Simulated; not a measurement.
# Te started on a Si site in diamond Si, 64 atoms, charge 0

All numbers below come from an electronic-structure code, DFT, r2SCAN, PAW, plane waves.

Input:

```yaml
crystal:
  lattice:
    - [10.865579, 0.000000, 0.000000]
    - [0.000000, 10.865579, 0.000000]
    - [0.000000, 0.000000, 10.865579]
  atoms:
    - { symbol: Si, position: [0.000987, 0.000368, 0.000914] }
    - { symbol: Si, position: [0.998284, 0.997715, 0.498858] }
    - { symbol: Si, position: [0.998260, 0.498158, 0.998420] }
    - { symbol: Si, position: [0.001797, 0.500715, 0.501298] }
    - { symbol: Si, position: [0.498693, 0.997674, 0.998407] }
    - { symbol: Si, position: [0.501405, 0.000959, 0.501304] }
    - { symbol: Si, position: [0.501410, 0.500652, 0.001627] }
    - { symbol: Si, position: [0.126961, 0.125929, 0.126532] }
    - { symbol: Si, position: [0.123774, 0.122939, 0.625052] }
    - { symbol: Si, position: [0.123765, 0.624443, 0.123627] }
    - { symbol: Si, position: [0.126639, 0.626438, 0.626961] }
    - { symbol: Si, position: [0.625230, 0.122955, 0.123556] }
    - { symbol: Si, position: [0.627352, 0.125725, 0.626936] }
    - { symbol: Si, position: [0.627360, 0.626395, 0.126266] }
    - { symbol: Si, position: [0.634447, 0.633515, 0.634118] }
    - { symbol: Si, position: [0.251054, 0.250448, 0.000074] }
    - { symbol: Si, position: [0.247524, 0.246808, 0.498890] }
    - { symbol: Si, position: [0.250009, 0.749891, 0.000795] }
    - { symbol: Si, position: [0.247935, 0.755001, 0.502743] }
    - { symbol: Si, position: [0.750751, 0.249192, 0.000853] }
    - { symbol: Si, position: [0.755817, 0.247118, 0.502665] }
    - { symbol: Si, position: [0.751281, 0.750606, 0.999942] }
    - { symbol: Si, position: [0.752112, 0.751411, 0.497798] }
    - { symbol: Si, position: [0.376242, 0.375500, 0.125660] }
    - { symbol: Si, position: [0.358291, 0.357229, 0.647103] }
    - { symbol: Si, position: [0.375133, 0.875449, 0.125278] }
    - { symbol: Si, position: [0.376203, 0.877010, 0.626408] }
    - { symbol: Si, position: [0.876278, 0.374384, 0.125219] }
    - { symbol: Si, position: [0.877744, 0.375485, 0.626326] }
    - { symbol: Si, position: [0.876116, 0.875223, 0.126027] }
    - { symbol: Si, position: [0.875411, 0.874582, 0.626806] }
    - { symbol: Si, position: [0.251057, 0.999539, 0.251099] }
    - { symbol: Si, position: [0.249974, 0.000179, 0.750529] }
    - { symbol: Si, position: [0.247571, 0.498303, 0.247467] }
    - { symbol: Si, position: [0.247866, 0.502235, 0.755585] }
    - { symbol: Si, position: [0.750762, 0.000248, 0.249764] }
    - { symbol: Si, position: [0.751279, 0.999374, 0.751183] }
    - { symbol: Si, position: [0.755786, 0.502143, 0.247758] }
    - { symbol: Si, position: [0.752159, 0.497180, 0.752039] }
    - { symbol: Si, position: [0.376331, 0.125091, 0.376126] }
    - { symbol: Si, position: [0.375158, 0.124521, 0.876124] }
    - { symbol: Si, position: [0.358722, 0.646104, 0.358185] }
    - { symbol: Si, position: [0.376308, 0.625829, 0.877546] }
    - { symbol: Si, position: [0.876370, 0.124587, 0.374932] }
    - { symbol: Si, position: [0.876082, 0.125509, 0.875779] }
    - { symbol: Si, position: [0.877784, 0.625800, 0.376069] }
    - { symbol: Si, position: [0.875495, 0.626203, 0.875222] }
    - { symbol: Si, position: [0.000596, 0.250292, 0.250845] }
    - { symbol: Si, position: [0.001057, 0.249352, 0.750433] }
    - { symbol: Si, position: [0.001043, 0.749947, 0.249899] }
    - { symbol: Si, position: [0.000385, 0.750530, 0.751105] }
    - { symbol: Si, position: [0.499146, 0.246888, 0.247449] }
    - { symbol: Si, position: [0.503158, 0.246866, 0.755751] }
    - { symbol: Si, position: [0.503194, 0.755081, 0.247538] }
    - { symbol: Si, position: [0.498068, 0.751328, 0.751781] }
    - { symbol: Si, position: [0.125834, 0.375538, 0.376161] }
    - { symbol: Si, position: [0.125208, 0.374675, 0.876177] }
    - { symbol: Si, position: [0.125201, 0.875558, 0.375231] }
    - { symbol: Si, position: [0.126194, 0.875340, 0.875951] }
    - { symbol: Si, position: [0.646259, 0.358249, 0.358846] }
    - { symbol: Si, position: [0.626577, 0.375438, 0.877732] }
    - { symbol: Si, position: [0.626603, 0.877146, 0.376043] }
    - { symbol: Si, position: [0.626708, 0.874735, 0.875290] }
    - { symbol: Te, position: [0.493478, 0.493403, 0.494183] }
  symmetry: { detect: false }
kpoints:
  mp_grid: { grid: [1, 1, 1], shift: [0.25, 0.25, 0.25] }
hamiltonian:
  xc: r2scan
scf:
  occupations: { method: fermi_dirac, width: 0.01 }
output:
  forces: true
  eigenvalues: true
  populations: true
  eigenstates: { kpoints: [[0.25, 0.25, 0.25]], e_range: [-6.0, 6.0], localisation: true }
  write_density: true
  write_potential: true
  elf: true
  volumetric_format: npy
```

Started with:

```sh
dft run in.yaml --threads 2 --pin off --max-ram 20900MiB --runs-dir r --events-out ev --progress --plain --backend cuda --devices 0, --max-vram 18GiB
```

Output (machine lines and repeated set-up lines are left out; […] marks rows cut from tables):

```
Pseudopotentials: kind: paw
Functional definition: r2SCAN
  parameter k0 = 0.174
  parameter k1 = 0.065
  parameter a1 = 4.9479
  exchange = r2scan_x(k0 = k0, k1 = k1, a1 = a1)
  correlation = r2scan_c
Crystal: 64 atoms, lattice volume = 1282.799 Å³
Basis set: ecut = 500 eV, 32531 PW (Γ), exchange–correlation on 320×320×320 points (64 copies of the dense FFT grid, shifted against one another)
Bands: 198, of which v1, the nominal top of the filled ones, is band 134 counted from 1 (133 counted from 0)
Symmetry: 1 space group operations
k-points: 1
Non-local potential: Si, projectors of the file, l = 0: 2, l = 1: 2, l = 2: 2
Non-local potential: Te, projectors of the file, l = 0: 2, l = 1: 2, l = 2: 2, l = 3: 2
PAW form: soft (Blöchl's): semilocal exchange-correlation on the pseudo side does not see the compensation charge
PAW frozen core: Si, regenerated for the run's functional (the file was generated under x = pbe(κ = 0.804, μ = 0.2195149727645171), c = pbe(β = 0.06672455060314922))
PAW frozen core: Te, regenerated for the run's functional (the file was generated under x = pbe(κ = 0.804, μ = 0.2195149727645171), c = pbe(β = 0.06672455060314922))
PAW one-centre angular grid: Si, 302 points (default); XC on 160 Gauss nodes
PAW one-centre angular grid: Te, 590 points (default); XC on 160 Gauss nodes
Initial density: superposition of atomic densities (neutral atoms: chi_scale 0, normalization atom), corrected by the library's trained network
Initial wavefunctions: pseudopotential atomic-orbital guess
Functional: x = r2scan, c = r2scan; τ floored in thin density (d = 2e-4 eV/Å³)
SCF iter   1: F=—  HF=-47253.393412 eV  |F-HF|=—  |Δ(HF+E_count)|=         —  Δρ=4.17e-3  dr2=3.60e-1  dr2_τ=3.97e-1  ethr=1.77e-3  ⟨swp⟩=7.0  Hψ=999  notcnv=0  defer=17
preconditioner: auto → Resta (q_TF=auto, 2.102 Å⁻¹)  ε∞=4.9  [insulator: Δε(μ)=0.449 eV  Ē_g=8.393 eV  σ=0.010 eV  W_gap=1.00  n_scr=202 (ndim 8)  ℏωp=16.7 eV  f_vac=0.000  D(μ)=0.00/eV (n_scr^D=0)  ε∞_Penn≈4.9]
SCF iter   2: F=—  HF=-47253.859813 eV  |F-HF|=—  |Δ(HF+E_count)|=   4.66e-1  Δρ=2.65e-3  dr2=9.23e-2  dr2_τ=3.97e-4  ethr=1.34e-4  ⟨swp⟩=4.0  Hψ=370  notcnv=0  defer=58
SCF iter   3: F=—  HF=-47253.850036 eV  |F-HF|=—  |Δ(HF+E_count)|=   9.78e-3  Δρ=5.67e-4  dr2=1.13e-2  dr2_τ=1.13e-4  ethr=3.44e-5  ⟨swp⟩=3.0  Hψ=280  notcnv=0  defer=58
SCF iter   4: F=—  HF=-47253.848317 eV  |F-HF|=—  |Δ(HF+E_count)|=   1.72e-3  Δρ=1.41e-4  dr2=3.44e-4  dr2_τ=3.72e-6  ethr=4.23e-6  ⟨swp⟩=3.0  Hψ=214  notcnv=0  defer=58
SCF iter   5: F=—  HF=-47253.850568 eV  |F-HF|=—  |Δ(HF+E_count)|=   2.25e-3  Δρ=4.37e-5  dr2=4.61e-5  dr2_τ=3.92e-7  ethr=1.28e-7  ⟨swp⟩=2.0  Hψ=269  notcnv=0  defer=58
SCF iter   6: F=—  HF=-47253.849689 eV  |F-HF|=—  |Δ(HF+E_count)|=   8.80e-4  Δρ=9.77e-6  dr2=2.94e-6  dr2_τ=3.54e-8  ethr=1.72e-8  ⟨swp⟩=2.0  Hψ=295  notcnv=0  defer=58
SCF iter   7: F=—  HF=-47253.849689 eV  |F-HF|=—  |Δ(HF+E_count)|=   5.23e-7  Δρ=2.64e-6  dr2=2.50e-7  dr2_τ=1.80e-9  ethr=1.10e-9  ⟨swp⟩=2.0  Hψ=274  notcnv=0  defer=58
SCF iter   8: F=-47253.849689 eV  HF=-47253.849689 eV  |F-HF|=1.82e-8  |Δ(HF+E_count)|=   1.05e-8  Δρ=7.61e-7  dr2=2.70e-8  dr2_τ=1.72e-10  ethr=3.73e-11  ⟨swp⟩=23.0  Hψ=2288  notcnv=0
SCF 1 converged in 8 iterations: F = -47253.849689 eV  dr2 = 2.70e-8
  greatest PAW one-centre occupation: 0.997 electrons in one spin orbital (limit 2), on the Te atom at site 63 (counted from 0), in its partial waves of l = 2
NSCF: frozen V_eff on 1 k-points
SCF converged after 8 iterations
Free energy (F): -47253.849689 eV
Harris-Foulkes:  -47253.849689 eV  (|F-HF|=1.82e-8)
Internal energy: -47253.849689 eV  (E = F + TS)
E sigma→0 (E₀):  -47253.849689 eV
Fermi energy:    7.198290 eV
--- Per-component energies (eV) ---
  E_band       = -68.545931
  E_kinetic    = 2740.092872
  E_local      = -3732.002003  (includes V_loc(G=0)·N_el)
  E_nonlocal   = 1269.269419
  E_hartree    = 1663.870342
  E_xc         = -3366.382946
  E_vxc        = -3254.568756  (∫ρ·V_xc dr)
  E_paw        = -37416.035348  (= ΣΔE_a)
  E_vpaw       = -549.025720  (= ΣTr[D̂ρ^β])
  E_aug_tail   = 0.000228  (compensation charges beyond the density's cutoff)
  E_vtau       = 129.950357  (kinetic-family band-sum trace: ∫τ·v_τ [+ j·A + Jᵃ·Aᵃ] dr)
  E_ewald      = -8408.131831
  E_core_change = -4.530422  (= ΣΔE_core)
  E_smearing   = -0.000000  (= −TS)
  E_closure    = 0.000000  (closes the sum)
  Σ components = -47253.849689   (vs F -47253.849689, Δ=0.00e0)
--- Forces (eV/Å), atoms counted from 1 ---
  atom   1  Si     0.01443346     0.00557662     0.00411131
  atom   2  Si     0.02079333     0.01742306     0.00082156
  atom   3  Si     0.02480489     0.01183206     0.01279359
  atom   4  Si    -0.00443138     0.00523439     0.00294932
  atom   5  Si     0.00719070     0.01590657     0.01372336
  atom   6  Si     0.00828802     0.01086762     0.00327050
  atom   7  Si     0.00592346     0.00997845     0.00069708
  atom   8  Si    -0.00776784     0.00237268    -0.00087364
  atom   9  Si    -0.01887244    -0.00894998    -0.00986151
  atom  10  Si    -0.01637840    -0.00867170    -0.01618168
  atom  11  Si     0.00274958     0.00244019     0.00331060
  atom  12  Si    -0.01168582    -0.00996584    -0.01043856
  atom  13  Si    -0.00080325    -0.00311490     0.00731702
  atom  14  Si    -0.00109132     0.00166635     0.00198160
  atom  15  Si    -0.03077100    -0.02579010    -0.02343621
  atom  16  Si    -0.00120317    -0.00855654     0.01261018
  atom  17  Si     0.00254363    -0.01267946     0.05034421
  atom  18  Si     0.00225262     0.00413642     0.00824465
  atom  19  Si     0.00900459    -0.01002318    -0.05791986
  atom  20  Si     0.00056202     0.00116764     0.00401895
  atom  21  Si    -0.01791860     0.01459497    -0.05042767
  atom  22  Si    -0.00087622    -0.00551112     0.00543563
  atom  23  Si     0.00195286    -0.00538909     0.02360934
  atom  24  Si    -0.00704196    -0.00942610     0.00695821
  atom  25  Si     0.02112103     0.03212753     0.00740514
  atom  26  Si     0.02355787     0.00601220    -0.02097499
  atom  27  Si    -0.00614880    -0.00941721    -0.01341480
  atom  28  Si     0.00324569     0.01943254    -0.01077231
  atom  29  Si    -0.00328448    -0.00843475    -0.00750865
  atom  30  Si    -0.00526267     0.00496115    -0.01571852
  atom  31  Si     0.00623509     0.00914583    -0.01430920
  atom  32  Si    -0.00048167     0.01226146    -0.00810219
  atom  33  Si     0.00390562     0.00908546     0.00615343
  atom  34  Si     0.00188748     0.05046463    -0.00687326
  atom  35  Si     0.00842570    -0.05567760    -0.00096565
  atom  36  Si     0.00332973     0.00562607     0.00304075
  atom  37  Si    -0.00353726     0.01146778    -0.00637138
  atom  38  Si    -0.01892468    -0.05085548     0.01404290
  atom  39  Si    -0.00202963     0.02857614    -0.00515100
  atom  40  Si    -0.01042540     0.00527389    -0.00899007
  atom  41  Si     0.02540676    -0.01591857     0.00622966
  atom  42  Si     0.00822943     0.01939471     0.02101560
  atom  43  Si    -0.00843739    -0.01250044    -0.00649557
  atom  44  Si     0.00261646    -0.01546645     0.02500645
  atom  45  Si     0.00177344    -0.01622880     0.00273045
  atom  46  Si    -0.00418030    -0.00889600    -0.00842807
  atom  47  Si     0.00344631    -0.01787072     0.00980844
  atom  48  Si     0.00344873    -0.00429828    -0.00231633
  atom  49  Si     0.00588069    -0.00211611     0.01084112
  atom  50  Si     0.00613031     0.00065675    -0.00050893
  atom  51  Si     0.00139404    -0.00588918    -0.00479182
  atom  52  Si     0.04468895    -0.00641248    -0.00462010
  atom  53  Si    -0.05028638     0.01193930    -0.01696904
  atom  54  Si    -0.05159917    -0.01708220     0.01492237
  atom  55  Si     0.02461253     0.00132092     0.01386384
  atom  56  Si     0.00472415    -0.00495269    -0.00864788
  atom  57  Si    -0.01775195     0.01602258     0.00005313
  atom  58  Si    -0.01464000     0.00499660     0.01997849
  atom  59  Si    -0.01450656    -0.00132300     0.00176478
  atom  60  Si     0.02457792     0.01535714     0.00842000
  atom  61  Si    -0.01085267    -0.00709714    -0.00986889
  atom  62  Si    -0.01210811    -0.01213787    -0.00709068
  atom  63  Si    -0.01365766     0.00654957     0.01045467
  atom  64  Te     0.03777931     0.00676336     0.02009197
  max |Σ_I F_I| component: 3.98e-5 eV/Å
--- Band table (eV) ---
  k-point 0: bands = ["-32.2039", "-32.2031", "-32.1990", "-32.1894", "-32.1892", "-6.9794", "-5.9185", "-5.4911", "-5.4905", "-5.2352", "-4.9526", "-4.9520", "-4.7709", "-4.4780", "-4.3887", "-4.3881", "-4.2007", "-3.9514", "-3.9513", "-3.9428", "-3.8950", "-3.8942", "-3.7106", "-3.7100", "-3.6952", "-3.3815", "-3.1948", "-3.1944", "-3.0207", "-2.8098", "-2.8092", "-2.6278", "-2.6180", "-2.6176", …
--- Löwdin populations: 64 sites ---
  site symbol       q [e]
     0     Si      3.9726
     1     Si      3.9912
     2     Si      3.9912
     3     Si      3.9746
     4     Si      3.9914
     5     Si      3.9746
     6     Si      3.9746
     7     Si      3.9707
     8     Si      3.9670
     9     Si      3.9672
    10     Si      3.9848
    11     Si      3.9673
    12     Si      3.9847
    13     Si      3.9846
    14     Si      3.9504
    15     Si      3.9551
    16     Si      3.9649
    17     Si      3.9560
    18     Si      3.9511
    19     Si      3.9559
    20     Si      3.9510
    21     Si      3.9550
    22     Si      3.9593
    23     Si      3.9571
    24     Si      3.9757
    25     Si      3.9561
    26     Si      3.9546
    27     Si      3.9561
    28     Si      3.9547
    29     Si      3.9550
    30     Si      3.9545
    31     Si      3.9551
    32     Si      3.9560
    33     Si      3.9648
    34     Si      3.9510
    35     Si      3.9559
    36     Si      3.9551
    37     Si      3.9510
    38     Si      3.9593
    39     Si      3.9571
    40     Si      3.9561
    41     Si      3.9752
    42     Si      3.9547
    43     Si      3.9560
    44     Si      3.9551
    45     Si      3.9547
    46     Si      3.9545
    47     Si      3.9551
    48     Si      3.9561
    49     Si      3.9560
    50     Si      3.9550
    51     Si      3.9647
    52     Si      3.9507
    53     Si      3.9508
    54     Si      3.9596
    55     Si      3.9570
    56     Si      3.9562
    57     Si      3.9561
    58     Si      3.9549
    59     Si      3.9743
    60     Si      3.9546
    61     Si      3.9546
    62     Si      3.9546
    63     Te     15.6516
  spilling = 0.010326 (of n_electrons = 268.000000)
```

Absolute energies hang on the potentials; compare differences alone.

The atoms are those of an earlier PBEsol relaxation. One k point and one spin start were run, so the state needn't be the lowest, and an added charge can sit in a band of the host.

A run of the r2SCAN single point behind this (64 atoms in its input) took 12 s of wall time on one NVIDIA H100 GPU, with 2 threads of AMD EPYC 7R13. The machine was shared, and the program was a development build.
